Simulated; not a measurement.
Phonons of TiPt (CsCl type) at Γ, X = (0.5, 0.0, 0.0), M = (0.5, 0.5, 0.0), R = (0.5, 0.5, 0.5).

TiPt (CsCl type)

```
CELL_PARAMETERS angstrom
      3.11491     0.00000     0.00000
      0.00000     3.11491     0.00000
      0.00000     0.00000     3.11491
ATOMIC_POSITIONS crystal
  Ti 0.50000 0.50000 0.50000
  Pt 0.00000 0.00000 0.00000
```

Calculation: LDA (plane waves to 420 eV, PAW, scalar-relativistic). DFPT wavenumbers on a 16×16×16 k mesh, in cm⁻¹ and rounded to 5; i marks imaginary ones, q is in fractions of the reciprocal vectors of the cell shown, and the three acoustic modes at Γ are left out. Spin-orbit coupling is left out, though Pt is heavy. TiPt is run without spin polarisation. TiPt was relaxed with its symmetry unable to fall.

```csv
q,wavenumbers (cm⁻¹)
Γ,150 (×3)
"X = (0.5, 0.0, 0.0)","40 (×2), 50, 180 (×2), 245"
"M = (0.5, 0.5, 0.0)","110i (×2), 75i, 165, 240 (×2)"
"R = (0.5, 0.5, 0.5)","45i (×3), 225 (×3)"
```

The structure is unstable at this level: the lowest mode is 110i cm⁻¹ at M = (0.5, 0.5, 0.0).

Highest mode: 245 cm⁻¹ at X = (0.5, 0.0, 0.0).
